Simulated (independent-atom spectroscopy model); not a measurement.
# X-ray reflectivity of SiC / LiNbO₃ / La₂O₃ / Ir / InP

Calculated: specular X-ray reflectivity by Parratt recursion with Névot-Croce roughness and Henke factors; no beam divergence or background; θ is the grazing angle of incidence, not 2θ. Photon energy 6930.3 eV; layers from the top.

| layer | density (g/cm³) | thickness (nm) | roughness of its top (nm) |
| --- | --- | --- | --- |
| SiC | 2.9 | 17.5 | 0.92 |
| LiNbO₃ | 4.28 | 1.71 | 0.57 |
| La₂O₃ | 5.84 | 6.63 | 0.57 |
| Ir | 19.46 | 3.67 | 0.78 |
| InP | 4.81 | substrate | 0.55 |

(θ (°), log₁₀ R): (0.090, -0.01), (0.130, -0.01), (0.170, -0.01), (0.210, -0.02), (0.250, -0.03), (0.290, -0.07), (0.330, -0.29), (0.370, -0.47), (0.410, -0.35), (0.450, -0.60), (0.490, -0.94), (0.530, -0.79), (0.570, -0.86), (0.610, -1.08), (0.650, -0.99), (0.690, -0.90), (0.730, -1.00), (0.770, -1.17), (0.810, -1.23), (0.850, -1.25), (0.890, -1.39), (0.930, -1.64), (0.970, -1.80), (1.010, -1.83), (1.050, -1.94), (1.090, -2.16), (1.130, -2.33), (1.170, -2.34), (1.210, -2.40), (1.250, -2.63), (1.290, -2.94), (1.330, -3.09), (1.370, -3.21), (1.410, -3.55), (1.450, -4.24), (1.490, -4.31), (1.530, -4.12), (1.570, -4.31), (1.610, -4.32), (1.650, -4.02), (1.690, -3.92), (1.730, -4.00), (1.770, -4.02), (1.810, -3.91), (1.850, -3.85), (1.890, -3.90), (1.930, -3.98), (1.970, -3.99), (2.010, -3.99), (2.050, -4.05)

The reflectivity stays below one half from 0.37° on. Away from its ends the grid shows 6 minima deeper than 0.02 in log₁₀ R, and log₁₀ R is -4.1 at 2.05°.
